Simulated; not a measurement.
A starting guess for Ru:

```
CELL_PARAMETERS angstrom
      1.35300    -2.34346     0.00000
      1.35300     2.34346     0.00000
      0.00000     0.00000     4.28200
ATOMIC_POSITIONS crystal
  Ru 0.33000 0.67000 0.25000
  Ru 0.67000 0.33000 0.75000
```

What pressure and largest force component does r²SCAN (plane waves, PAW) find here?

-1.6 GPa and 0.18 eV/Å.

Cell and atoms are relaxed under the start's symmetry. What changes?

The volume shrinks by 0.5 % and the energy changes by -2 meV/atom; space group P6_3/mmc (from Cmcm). Structure at the end of this first relaxation, on a 14×14×8 k-mesh:
```
CELL_PARAMETERS angstrom
      1.35301    -2.34346     0.00000
      1.35301     2.34346     0.00000
      0.00000     0.00000     4.26234
ATOMIC_POSITIONS crystal
  Ru 0.33333 0.66667 0.25000
  Ru 0.66667 0.33333 0.75000
```

Symmetry was held in the r²SCAN relaxation. No spin polarisation was allowed.

Potentials: the earlier of the program's two PAW sets. The files were generated under PBE; for other functionals the program regenerates the frozen cores, and for LDA and PBEsol the local potential too.
